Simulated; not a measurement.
NaF:
```
CELL_PARAMETERS angstrom
      0.00000     2.35030     2.35030
      2.35030     0.00000     2.35030
      2.35030     2.35030     0.00000
ATOMIC_POSITIONS crystal
  Na 0.00000 0.00000 0.00000
  F  0.50000 0.50000 0.50000
```

Relaxed with PBE. Special points in fractions of this cell's reciprocal vectors: Γ (0.000, 0.000, 0.000); X (0.500, 0.000, 0.500); U (0.625, 0.250, 0.625); K (0.375, 0.375, 0.750); L (0.500, 0.500, 0.500); W (0.500, 0.250, 0.750).

### Question
List the band energies nearest the valence-band maximum at these points for DFT-PBE with PAW potentials.

### Answer
In eV from the valence-band maximum; the three highest valence levels and at most the lowest empty one, none deeper than 8.9 eV; … stands for higher levels left out; points with the same levels are listed once.

| k | below | above |
|---|---|---|
| Γ | 0.00 0.00 0.00 | 6.09 … |
| X | -1.21 -0.38 -0.38 | 12.81 … |
| U | -1.00 -0.78 -0.35 | 12.59 … |
| L | -1.49 -0.23 -0.23 | 10.53 … |
| W | -0.82 -0.82 -0.53 | … |

Space group Fm-3m (rock salt). The PBE relaxation kept the symmetry of its start.

Potentials: the earlier of the program's two PAW sets.
